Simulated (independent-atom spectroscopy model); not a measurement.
Calculated: angle-resolved photoelectron peak ratio of a uniform film on a substrate, with effective attenuation lengths from TPP-2M inelastic mean free paths (nominal band gaps) corrected for elastic scattering by the single-scattering albedo, Dirac-Hartree-Slater cross sections, magic-angle geometry in the dipole approximation. Angles are from the surface normal. Film SrTiO₃ (4.91 g/cm³) on Si (2.33 g/cm³), photon energy 1253.6 eV, peaks O 1s (film) and Si 2s (substrate).

Attenuation lengths: 1.28 nm for the film peak in the film, 1.82 nm for the substrate peak in the film and 2.33 nm in the substrate.

**Question.** The model is R = R∞·[1 − exp(−d/(L_f cos θ))]/exp(−d/(L_s cos θ)), with L_f and L_s the lengths of the film and substrate peaks in the film, and R∞ = 1.753 the ratio of the two bulk signals. How thick is the film?

```
emission angle (°)  film/substrate ratio
                 0                  9.89
                10                  10.2
                20                  11.2
                30                  13.4
                40                  18.0
                45                  22.0
                50                  28.7
                55                  40.6
```

**Answer.** d = 3.3 nm. At normal emission 1 − exp(−d/L_f) = 0.925 and exp(−d/L_s) = 0.164, which gives R ≈ 9.89.
